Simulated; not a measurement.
SnSe in space group Cmcm (No. 63; Sn on 4c, Se on 4c), the unnamed program at the PBE level (PAW). The conduction-band minimum lies on the Σ0–Γ line, 34 % of the way from Σ0, with 2 equivalent valleys. Second derivatives d²E/dk² of the lowest band at one valley (eV·Å²), along Cartesian directions:

```csv
direction,d²E/dk²
[100],22.53
[010],20.78
[001],5.103
[110],21.65
[101],13.82
[011],12.94
```

Task: Find the principal effective masses, the density-of-states mass and the conductivity mass.

Result: Off-diagonal terms follow from H_xy = H[110] − (H_xx + H_yy)/2, and m*/mₑ = 7.620 eV·Å² over each eigenvalue: 0.34, 0.37, 1.5. One valley's DOS mass (m₁m₂m₃)^(1/3) = 0.57, conductivity mass 3/(Σ 1/mᵢ) = 0.47 mₑ.

Task: What effective density of states Nc follows at 300 K for parabolic valleys?

Result: Nc = 2.509e19 × 2 × (0.57)^(3/2) ≈ 2.2e19 cm⁻³.

This is a known high-temperature phase of the composition, computed here at zero pressure and temperature. The PBE relaxation kept the symmetry of its start; whether a distortion lowers the energy is not shown. A crystal of weakly bound layers computed without a dispersion correction: the cell and the soft elastic constants depend strongly on that. Scalar-relativistic: spin–orbit coupling is off unless named, which matters more the heavier the elements.

Potentials: the later of the program's two PAW sets.

Edges and masses are those of Kohn–Sham bands, whose gap is no quasiparticle gap.
